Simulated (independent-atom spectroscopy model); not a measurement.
Calculated: refractive index n = 1 − δ + i β from Henke atomic scattering factors, independent atoms; the tables cover 30 eV to 30 keV.

The intended calculation: Ba₃DyRu₂O₉, density 6.812 g/cm³, photon energy 17479.3 eV.

Q: The run returned δ = 3.931e-07 and β = 1.339e-08. What was wrong with the input?

A: The density was typed ten times too small, and δ and β scale with it. The sound input gives δ = 3.931e-06 and β = 1.339e-07. The typed input was:

```yaml
formula: Ba3DyRu2O9
density: 0.6812   # g/cm3
photon_energy: 17479.3   # eV
```
